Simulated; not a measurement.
CuRhO$_{2}$:
```cif
data_Cu3O6Rh3
_chemical_formula_sum 'Rh3 Cu3 O6'
_space_group_name_H-M_alt 'R-3m :H'
_space_group_IT_number 166
_space_group_name_Hall '-R 3 2"'
_cell_length_a 3.12235
_cell_length_b 3.12235
_cell_length_c 17.11540
_cell_angle_alpha 90.000
_cell_angle_beta 90.000
_cell_angle_gamma 120.000
loop_
_atom_site_label
_atom_site_type_symbol
_atom_site_symmetry_multiplicity
_atom_site_Wyckoff_symbol
_atom_site_fract_x
_atom_site_fract_y
_atom_site_fract_z
_atom_site_occupancy
Rh1 Rh 3 b 0.00000 0.00000 0.50000 1
Cu1 Cu 3 a 0.00000 0.00000 0.00000 1
O1 O 6 c 0.00000 0.00000 0.10787 1
```
(The calculation used a cell of 4 atoms; values per cell refer to that cell.)

Relaxed with PBE.

### Question
Which orbitals make up the states near the band edges in PBE (plane waves, PAW)?

### Answer
Top 1 eV of the valence band: Rh 4d 62 %, O 2p 16 %, Cu 3d 15 %. Bottom 1 eV of the conduction band: Rh 4d 51 %, O 2p 19 %, O 2s 10 %, Cu 4s 8 %, Cu 3d 6 %, outside the projected shells 6 %. Projections are on Löwdin-orthogonalised atomic valence shells; empty p or d shells of many metals are not among them.

### Question
Tabulate the density of states.

### Answer
States/eV per cell of 4 atoms, in 0.25 eV bins, energy from the valence-band maximum.

| E (eV) | total | O 2p | Cu 3d | Rh 4d |
|---|---|---|---|---|
| -7.85 | 0.22 | 0.13 | 0.01 | 0.04 |
| -7.60 | 0.61 | 0.38 | 0.04 | 0.12 |
| -7.35 | 2.57 | 1.61 | 0.17 | 0.57 |
| -7.10 | 3.01 | 1.93 | 0.17 | 0.67 |
| -6.85 | 2.26 | 1.48 | 0.12 | 0.55 |
| -6.60 | 3.80 | 2.53 | 0.19 | 0.92 |
| -6.35 | 5.49 | 3.60 | 0.31 | 1.37 |
| -6.10 | 4.75 | 2.90 | 0.26 | 1.48 |
| -5.85 | 1.87 | 1.22 | 0.08 | 0.50 |
| -5.60 | 3.09 | 2.28 | 0.15 | 0.48 |
| -5.35 | 3.03 | 2.20 | 0.12 | 0.54 |
| -5.10 | 1.91 | 1.38 | 0.11 | 0.30 |
| -4.85 | 1.94 | 1.42 | 0.18 | 0.24 |
| -4.60 | 2.98 | 2.24 | 0.36 | 0.27 |
| -4.35 | 5.22 | 4.11 | 0.62 | 0.34 |
| -4.10 | 2.96 | 2.35 | 0.31 | 0.23 |
| -3.85 | 1.53 | 1.19 | 0.21 | 0.10 |
| -3.60 | 0.63 | 0.49 | 0.09 | 0.04 |
| -3.35 | 0.30 | 0.11 | 0.11 | 0.01 |
| -3.10 | 0.58 | 0.09 | 0.30 | 0.03 |
| -2.85 | 0.67 | 0.05 | 0.38 | 0.06 |
| -2.60 | 1.82 | 0.09 | 1.22 | 0.27 |
| -2.35 | 2.95 | 0.10 | 2.38 | 0.24 |
| -2.10 | 4.45 | 0.09 | 3.76 | 0.51 |
| -1.85 | 11.84 | 0.33 | 9.35 | 1.97 |
| -1.60 | 11.44 | 0.61 | 9.22 | 1.48 |
| -1.35 | 5.98 | 0.42 | 3.73 | 1.68 |
| -1.10 | 4.08 | 0.54 | 1.28 | 2.10 |
| -0.85 | 6.13 | 0.75 | 1.03 | 4.14 |
| -0.60 | 6.76 | 1.06 | 0.86 | 4.45 |
| -0.35 | 5.75 | 1.18 | 0.82 | 3.32 |
| -0.10 | 1.36 | 0.30 | 0.39 | 0.54 |
| 0.15 | 0.00 | 0.00 | 0.00 | 0.00 |
| 0.40 | 0.00 | 0.00 | 0.00 | 0.00 |
| 0.65 | 0.06 | 0.00 | 0.01 | 0.03 |
| 0.90 | 0.52 | 0.06 | 0.04 | 0.26 |
| 1.15 | 1.11 | 0.19 | 0.08 | 0.55 |
| 1.40 | 1.62 | 0.33 | 0.09 | 0.82 |
| 1.65 | 2.79 | 0.67 | 0.10 | 1.52 |
| 1.90 | 2.93 | 0.87 | 0.09 | 1.63 |
| 2.15 | 2.94 | 1.03 | 0.13 | 1.46 |
| 2.40 | 3.20 | 1.29 | 0.09 | 1.66 |
| 2.65 | 1.25 | 0.52 | 0.06 | 0.58 |
| 2.90 | 0.61 | 0.18 | 0.08 | 0.10 |
| 3.15 | 1.43 | 0.28 | 0.11 | 0.14 |
| 3.40 | 1.75 | 0.38 | 0.13 | 0.19 |
| 3.65 | 2.30 | 0.54 | 0.17 | 0.28 |
| 3.90 | 0.90 | 0.18 | 0.05 | 0.09 |
| 4.15 | 0.31 | 0.02 | 0.00 | 0.02 |
| 4.40 | 0.19 | 0.01 | 0.00 | 0.01 |
| 4.65 | 0.10 | 0.00 | 0.00 | 0.00 |
| 4.90 | 0.02 | 0.00 | 0.00 | 0.00 |
| 5.15 | 0.04 | 0.00 | 0.00 | 0.00 |
| 5.40 | 0.10 | 0.01 | 0.00 | 0.00 |

The workflow started from an entry of the Crystallography Open Database (COD). Its standing as an ambient phase is unchecked. The cell was relaxed with PBE under the symmetry of its start; whether a distortion lowers the energy is not shown. No spin polarisation was allowed. No Hubbard U is applied. Spin–orbit coupling is left out wherever it is not named.

Potentials: the later of the program's two PAW sets.
